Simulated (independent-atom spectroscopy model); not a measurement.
Calculated: specular X-ray reflectivity by Parratt recursion with Névot-Croce roughness and Henke factors; no beam divergence or background; θ is the grazing angle of incidence, not 2θ. Photon energy 17479.3 eV (λ = 0.7093 Å).

Problem. A film of Ta lies on Al₂O₃ (density 3.95 g/cm³, roughness 0.36 nm). What thickness, density and surface roughness give this curve?

(θ (°), log₁₀ R): (0.060, -0.02), (0.070, -0.03), (0.080, -0.03), (0.090, -0.03), (0.100, -0.04), (0.110, -0.04), (0.120, -0.05), (0.130, -0.05), (0.140, -0.06), (0.150, -0.07), (0.160, -0.08), (0.170, -0.09), (0.180, -0.10), (0.190, -0.11), (0.200, -0.14), (0.210, -0.17), (0.220, -0.23), (0.230, -0.37), (0.240, -0.56), (0.250, -0.71), (0.260, -0.99), (0.270, -0.98), (0.280, -1.02), (0.290, -1.33), (0.300, -1.48), (0.310, -1.31), (0.320, -1.34), (0.330, -1.64), (0.340, -1.92), (0.350, -1.70), (0.360, -1.58), (0.370, -1.70), (0.380, -2.08), (0.390, -2.26), (0.400, -1.96), (0.410, -1.84), (0.420, -1.95), (0.430, -2.31), (0.440, -2.59), (0.450, -2.28)

Solution. The curve was made with thickness 32.7 nm, density 14.79 g/cm³ and roughness 0.23 nm. In a fit the fringe spacing fixes the thickness, the fringe contrast, and the critical angle where the film's is the higher one, the density, and the decay at high angle the roughness.
